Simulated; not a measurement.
Crystals of one structure type (rock salt) and one family of elements, relaxed and computed with PBEsol in a plane-wave PAW code.

| crystal | V (Å³/atom) | K_Hill (GPa) |
|---|---|---|
| BP | 9.86 | 171 |
| GaP | 16.46 | 99.8 |
| AlAs | 18.05 | 89.2 |
| GaAs | 18.65 | ? |
| InAs | 22.57 | 71.5 |
| GaSb | 23.10 | 64.8 |

Question: Fit a straight line to ln K against ln V and predict the withheld value.

Answer: Least squares on the 5 shown rows: ln K = -1.10 × ln V + (7.668), with a scatter of 2 %. For GaAs this gives 85.6. The run itself gave 82.0, below the line by about as much as the fitted row of GaSb, so GaAs does not stand out.

Typed or built starts, not in the databases checked: BP, rock salt; GaP, rock salt; GaAs, rock salt; GaSb, rock salt. Not the usual ambient phase: BP, rock salt; GaP, rock salt; AlAs, rock salt; GaAs, rock salt; InAs, rock salt; GaSb, rock salt. All cells were relaxed under the symmetry of their starts (and spin orders); stability against distortions was not tested throughout. Spin–orbit coupling is left out wherever it is not named.

Potentials: the later of the program's two PAW sets.
